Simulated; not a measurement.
**Question.** BAsO₄ in space group I-4 (No. 82; B on 2d, As on 2a, O on 8g) is relaxed with plane-wave PAW r²SCAN. What lattice parameters of the conventional cell result?

**Answer.** a = 4.486 Å, c = 6.812 Å.

**Question.** Give the free coordinates with the occupied sites.

**Answer.** In one choice of origin and axes:

| atom | site | symmetry | x | y | z |
|---|---|---|---|---|---|
| B | 2d | -4.. | 0.5000 | 0.0000 | 0.2500 |
| As | 2a | -4.. | 0.0000 | 0.0000 | 0.0000 |
| O | 8g | 1 | 0.3421 | 0.2246 | 0.3675 |

**Question.** Is it a metal or does it have a gap at this level?

**Answer.** A gap of 5.52 eV, indirect.

The first step of the workflow began from a Materials Project structure, measured or hypothetical; the Crystallography Open Database files this formula in space group No. 82, but the cells were not matched. Its standing as an ambient phase is unchecked. The r²SCAN relaxation kept the symmetry of its start; whether a distortion lowers the energy is not shown. Spin–orbit coupling is left out wherever it is not named.

Potentials: the later of the program's two PAW sets.
